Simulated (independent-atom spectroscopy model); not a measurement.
# X-ray reflectivity of Rh / CdTe / SiC

Model calculation of the specular X-ray reflectivity by Parratt recursion with Névot-Croce roughness and Henke factors; no beam divergence or background; θ is the grazing angle of incidence, not 2θ. Photon energy 8047.8 eV; layers from the top.

```
layer  density (g/cm³)  thickness (nm)  roughness of its top (nm)
   Rh            11.92            13.9                       0.31
 CdTe             5.75            2.58                       0.31
  SiC             3.21       substrate                       0.32
```

| θ (°) | log₁₀ R |
| --- | --- |
| 0.1 | -0.02 |
| 0.15 | -0.02 |
| 0.2 | -0.03 |
| 0.25 | -0.04 |
| 0.3 | -0.06 |
| 0.35 | -0.08 |
| 0.4 | -0.12 |
| 0.45 | -0.21 |
| 0.5 | -0.50 |
| 0.55 | -1.35 |
| 0.6 | -1.29 |
| 0.65 | -1.22 |
| 0.7 | -1.51 |
| 0.75 | -2.08 |
| 0.8 | -2.33 |
| 0.85 | -2.07 |
| 0.9 | -2.01 |
| 0.95 | -2.16 |
| 1 | -2.49 |
| 1.05 | -2.94 |
| 1.1 | -2.93 |
| 1.15 | -2.67 |
| 1.2 | -2.59 |
| 1.25 | -2.70 |
| 1.3 | -3.03 |
| 1.35 | -3.63 |
| 1.4 | -3.50 |
| 1.45 | -3.10 |
| 1.5 | -2.98 |
| 1.55 | -3.10 |
| 1.6 | -3.50 |
| 1.65 | -4.32 |
| 1.7 | -3.88 |
| 1.75 | -3.44 |
| 1.8 | -3.35 |
| 1.85 | -3.50 |
| 1.9 | -3.94 |
| 1.95 | -4.78 |
| 2 | -4.21 |
| 2.05 | -3.82 |
| 2.1 | -3.75 |
| 2.15 | -3.91 |
| 2.2 | -4.32 |
| 2.25 | -4.93 |
| 2.3 | -4.60 |
| 2.35 | -4.27 |
| 2.4 | -4.19 |
| 2.45 | -4.29 |
| 2.5 | -4.58 |
| 2.55 | -4.99 |
| 2.6 | -5.07 |
| 2.65 | -4.79 |
| 2.7 | -4.62 |
| 2.75 | -4.61 |
| 2.8 | -4.75 |
| 2.85 | -5.09 |
| 2.9 | -5.55 |
| 2.95 | -5.34 |
| 3 | -4.99 |
| 3.05 | -4.87 |

The reflectivity stays below one half from 0.5° on. Away from its ends the grid shows 9 minima deeper than 0.02 in log₁₀ R, and log₁₀ R is -4.9 at 3.05°.
